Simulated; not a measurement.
Computed with DFT PBE, scalar-relativistic, plane waves, PAW. Cutoff 420 eV, Γ-centred meshes of about 0.25 Å⁻¹ or finer for metals and 0.3 Å⁻¹ for insulators (2π included), Gaussian smearing. No spin polarisation.

A search for Be₃CdO₄ relaxed 36 candidates briefly (structure types from databases with the species swapped, cells proposed by chemical analogy and random cells on Wyckoff sites, of up to 16 atoms; 2 more gave no result) and refined the best few, then tested the leader with random kicks and phonons.

Energies over the elements count from the elements' standard structures at the same level (O₂ as a molecule), with no fitted energy shifts.

Task: Which structure came out lowest?

Result: Space group Ama2 (No. 40), orthorhombic, a = 8.657 Å, b = 7.914 Å, c = 4.524 Å. Be on a site of symmetry 2 is surrounded by 3 O at 1.54–1.56 Å; around Be on a site of symmetry 1 lie 4 O at 1.62–1.69 Å; Cd is surrounded by 4 O at 2.31–2.43 Å and 2 O at 2.58 Å; around O on a site of symmetry 1 lie 3 Be at 1.56–1.67 Å and 1 Cd at 2.31 Å; O on a site of symmetry 2 has 1 Be at 1.54 Å, 2 Be at 1.69 Å, 2 Cd at 2.58 Å and 6 O at 2.60–2.68 Å; 1 more site not described. It came from a cell proposed by chemical analogy (P-62c), after a further fall when its atoms were moved at random. Its energy over the elements is −2.198 eV/atom, and it has a gap of 2.03 eV on the mesh. Its phonons show no imaginary mode at Γ, the only point computed. With its atoms moved at random it came back. 1 other screened cell within 0.15 eV/atom of the leader went unrefined.

```
CELL_PARAMETERS angstrom
8.65725 0.00000 0.00000
0.00000 3.95692 2.26186
0.00000 -3.95692 2.26186
ATOMIC_POSITIONS crystal
Be 0.50000 0.02761 0.02761
Be 0.57177 0.32903 0.66218
Be 0.42823 0.66218 0.32903
Be 0.00000 0.02761 0.02761
Be 0.07177 0.66218 0.32903
Be 0.92823 0.32903 0.66218
Cd 0.75000 0.66039 0.36502
Cd 0.25000 0.36502 0.66039
O 0.54133 0.36305 0.03158
O 0.45867 0.03158 0.36305
O 0.50000 0.68680 0.68680
O 0.95867 0.36305 0.03158
O 0.04133 0.03158 0.36305
O 0.00000 0.68680 0.68680
O 0.75000 0.23667 0.53708
O 0.25000 0.53708 0.23667
```

It is the lowest that this search found, not a proven ground state; larger cells weren't tried, and a mixture of other phases may lie lower. Kohn–Sham gaps at this level usually fall short of measured ones. The runs of the search kept here took about 140 CPU minutes on Intel(R) Xeon(R) 6975P-C (Granite Rapids), a shared host. Some candidate types were left out of the draw beforehand, so a known form may be missing.
